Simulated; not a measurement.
AlB2:
Space group P6/mmm (No. 191); a = 2.998 Å, b = 2.998 Å, c = 3.263 Å, α = 90.00°, β = 90.00°, γ = 120.00°

| atom | site | symmetry | x | y | z |
|---|---|---|---|---|---|
| Al | 1a | 6/mmm | 0.0000 | 0.0000 | 0.0000 |
| B | 2d | -6m2 | 0.3333 | 0.6667 | 0.5000 |

Relaxed with PBEsol.

Question: Which orbitals make up the states near the Fermi level at the PBEsol level (PAW)?

Answer: Within 0.5 eV of the Fermi level: B 2p 44 %, Al 3s 26 %, Al 3p 19 %, B 2s 5 %, outside the projected shells 6 %. Projections are on Löwdin-orthogonalised atomic valence shells; empty p or d shells of many metals are not among them.

Question: Tabulate the density of states.

Answer: States/eV per cell of 3 atoms, in 0.25 eV bins, energy from the Fermi level.

```
E (eV)  total  B 2p  Al 3p  Al 3s
------  -----  ----  -----  -----
-7.85    0.66  0.42   0.10   0.03
-7.60    0.67  0.43   0.11   0.03
-7.35    0.67  0.44   0.10   0.03
-7.10    0.72  0.47   0.11   0.03
-6.85    0.79  0.52   0.13   0.03
-6.60    0.78  0.52   0.12   0.03
-6.35    0.76  0.51   0.11   0.03
-6.10    0.78  0.54   0.11   0.03
-5.85    0.79  0.55   0.11   0.02
-5.60    0.81  0.58   0.10   0.02
-5.35    0.83  0.61   0.10   0.02
-5.10    0.87  0.66   0.10   0.02
-4.85    0.98  0.74   0.11   0.04
-4.60    1.11  0.86   0.12   0.05
-4.35    1.10  0.87   0.11   0.05
-4.10    1.11  0.89   0.11   0.05
-3.85    0.99  0.79   0.10   0.04
-3.60    0.88  0.70   0.09   0.04
-3.35    0.80  0.63   0.09   0.04
-3.10    0.75  0.59   0.08   0.04
-2.85    0.70  0.55   0.08   0.04
-2.60    0.66  0.53   0.07   0.04
-2.35    0.63  0.50   0.07   0.03
-2.10    0.60  0.48   0.06   0.03
-1.85    0.57  0.45   0.06   0.03
-1.60    0.52  0.42   0.05   0.03
-1.35    0.43  0.32   0.05   0.05
-1.10    0.36  0.24   0.05   0.06
-0.85    0.30  0.17   0.05   0.06
-0.60    0.30  0.16   0.05   0.07
-0.35    0.33  0.15   0.06   0.09
-0.10    0.36  0.16   0.07   0.10
0.15     0.38  0.16   0.07   0.10
0.40     0.42  0.17   0.08   0.11
0.65     0.45  0.19   0.09   0.11
0.90     0.50  0.22   0.11   0.11
1.15     0.54  0.22   0.12   0.12
1.40     0.56  0.22   0.12   0.12
1.65     0.57  0.21   0.12   0.12
1.90     0.62  0.21   0.12   0.14
2.15     0.65  0.20   0.12   0.15
2.40     0.71  0.19   0.12   0.18
2.65     0.89  0.23   0.15   0.22
2.90     1.10  0.29   0.19   0.27
3.15     1.15  0.33   0.21   0.26
3.40     1.31  0.42   0.27   0.27
3.65     1.21  0.40   0.25   0.25
3.90     0.97  0.36   0.20   0.17
4.15     0.89  0.34   0.18   0.15
4.40     1.07  0.40   0.24   0.15
4.65     1.03  0.35   0.26   0.15
```

The cell was relaxed with PBEsol under the symmetry of its start.

Potentials: the earlier of the program's two PAW sets. The files were generated under PBE; for other functionals the program regenerates the frozen cores, and for LDA and PBEsol the local potential too.
